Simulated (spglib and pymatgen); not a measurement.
A powder of ZnS is trigonal.

Simulated powder pattern, Co Kα, λ = 1.79026 Å (kinematic, ideal powder, no thermal factors, no anomalous dispersion; the 18 strongest lines at most, above 1 %, up to 2θ = 90°):

```tsv
2θ (°)	I/Imax (%)
31.66	9.7
31.89	11
32.20	35
32.60	11
33.08	65
33.42	86
33.64	57
34.98	31
35.76	19
36.60	16
38.47	9.9
55.01	23
56.06	100
56.53	24
59.66	17
61.26	13
62.90	13
66.86	67
```

Problem. Index the lines and give the lattice centring and cell parameters.

Solution. Centring P, a = 3.8098 Å, b = 3.8098 Å, c = 62.2683 Å, α = 90.00°, β = 90.00°, γ = 120.00°. Lines: 31.66° (0 1 -1 2)+(1 0 -1 2), 31.89° (1 0 -1 3)+(0 1 -1 3), 32.20° (0 1 -1 4)+(1 0 -1 4), 32.60° (1 0 -1 5)+(0 1 -1 5), 33.08° (1 0 -1 6)+(0 1 -1 6), 33.42° (0 0 0 20), 33.64° (0 1 -1 7)+(1 0 -1 7), 34.98° (1 0 -1 9)+(0 1 -1 9), 35.76° (1 0 -1 10)+(0 1 -1 10), 36.60° (0 1 -1 11)+(1 0 -1 11), 38.47° (1 0 -1 13)+(0 1 -1 13), 55.01° (1 0 -1 26)+(0 1 -1 26), 56.06° (1 1 -2 0), 56.53° (0 1 -1 27)+(1 0 -1 27), 59.66° (1 0 -1 29)+(0 1 -1 29), 61.26° (1 0 -1 30)+(0 1 -1 30), 62.90° (0 1 -1 31)+(1 0 -1 31), 66.86° (1 1 -2 20). The structure behind the pattern has space group P3m1 (No. 156); the lines alone need not fix it.

Coordinates from mp-557062 of the Materials Project (computed, not measured). Analysis: spglib and pymatgen, 0.01 Å.
